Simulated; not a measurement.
A starting guess for B$_{2}$Ir:

```yaml
crystal:
  lattice:
    - [2.90676, 0.00000, 0.00000]
    - [-1.45338, 2.51733, 0.00000]
    - [0.00000, 0.00000, 7.47291]
  atoms:
    - { symbol: Ir, position: [0.66667, 0.33333, 0.75000] }
    - { symbol: Ir, position: [0.33333, 0.66667, 0.25000] }
    - { symbol: B, position: [0.66667, 0.33333, 0.45220] }
    - { symbol: B, position: [0.33333, 0.66667, 0.54780] }
    - { symbol: B, position: [0.33333, 0.66667, 0.95220] }
    - { symbol: B, position: [0.66667, 0.33333, 0.04780] }
```

Problem. What pressure and largest force component does the unnamed program at the PBEsol level (PAW) find here?

Solution. 0.2 GPa and 0.12 eV/Å.

Problem. Cell and atoms are relaxed under the start's symmetry. What changes?

Solution. The volume grows by 3.4 % and the energy changes by -66 meV/atom; space group P6_3/mmc. Structure at the end of this first relaxation, on a coarse k-mesh:
```yaml
crystal:
  lattice:
    - [3.05755, 0.00000, 0.00000]
    - [-1.52878, 2.64792, 0.00000]
    - [0.00000, 0.00000, 6.98244]
  atoms:
    - { symbol: Ir, position: [0.66667, 0.33333, 0.75000] }
    - { symbol: Ir, position: [0.33333, 0.66667, 0.25000] }
    - { symbol: B, position: [0.66667, 0.33333, 0.43857] }
    - { symbol: B, position: [0.33333, 0.66667, 0.56143] }
    - { symbol: B, position: [0.33333, 0.66667, 0.93857] }
    - { symbol: B, position: [0.66667, 0.33333, 0.06143] }
```

The start of the workflow was typed in or built on a structure type; neither database checked (COD, Materials Project) lists it. Its standing as an ambient phase is unchecked. The cell was relaxed with PBEsol under the symmetry of its start; its stability against distortions is not shown here. No spin polarisation was allowed. Spin–orbit coupling is left out wherever it is not named.

Potentials: the earlier of the program's two PAW sets. The files were generated under PBE; for other functionals the program regenerates the frozen cores, and for LDA and PBEsol the local potential too.
